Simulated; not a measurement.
Co3O4: computed property card

Co₃O₄:
```
CELL_PARAMETERS angstrom
      0.00000     4.02085     4.02085
      4.02085     0.00000     4.02085
      4.02085     4.02085     0.00000
ATOMIC_POSITIONS crystal
  Co 0.37500 0.87500 0.87500
  Co 0.87500 0.87500 0.87500
  Co 0.87500 0.87500 0.37500
  Co 0.87500 0.37500 0.87500
  Co 0.25000 0.25000 0.25000
  Co 0.50000 0.50000 0.50000
  O  0.63830 0.63830 0.08510
  O  0.11170 0.66490 0.11170
  O  0.08510 0.63830 0.63830
  O  0.11170 0.11170 0.11170
  O  0.63830 0.08510 0.63830
  O  0.11170 0.11170 0.66490
  O  0.63830 0.63830 0.63830
  O  0.66490 0.11170 0.11170
```
The run is spin-polarised; directions of the spins, atom by atom: 0 0 0 0 ↓ ↑ 0 0 0 0 0 0 0 0.

Space group Fd-3m (No. 227); conventional cell a = 8.0417 Å, b = 8.0417 Å, c = 8.0417 Å, α = 90.00°, β = 90.00°, γ = 90.00°.

Method: r²SCAN in a plane-wave PAW code. Geometry: relaxed at this level of theory. Other levels are named where they apply.

### Cell and energy

* **Volume per atom**: 9.29 Å³
* **Density**: 6.15 g/cm³
* **Formation energy from the elements (no fitted shifts)**: -1.34 eV/atom

### Electronic structure

- Band gap = 1.09 eV (direct)
- Valence-band maximum = at X
- Conduction-band minimum = at X (3 equivalent valleys)
- Electron effective mass = 0.39, 1.3, 1.3 mₑ (principal values)
- Hole effective mass = 0.69, 6.7, 6.7 mₑ (principal values)

### Magnetism

- Magnetic order = antiferromagnetic
- Net moment = 0.00 μB per atom

### Mechanics

Bulk modulus (Birch–Murnaghan fit): 232 GPa
Pressure derivative B′: 4.5

### Charges

* **Bader charges**: Co +1.36 to +1.47, O -1.07 e

The first step of the workflow began from a Materials Project structure, measured or hypothetical; the Crystallography Open Database files this formula in space group No. 227, but the cells were not matched. Its standing as an ambient phase is unchecked. The cell was relaxed with r²SCAN under the symmetry of its start, as lowered by the spin order; whether a distortion lowers the energy is not shown. The final state is antiferromagnetic, chosen from 2 collinear starts compared on coarse meshes (ties went to the first, and starts can fall back to one state), not a proven ground state. Other orbital occupations within this spin state were not tried. No Hubbard U is applied. Point labels and valley counts follow the cell and symmetry of the run, lower than the named group. The references are the lowest solids computed at this level, not always the standard phases (solids in place of the gases).

Potentials: the later of the program's two PAW sets.
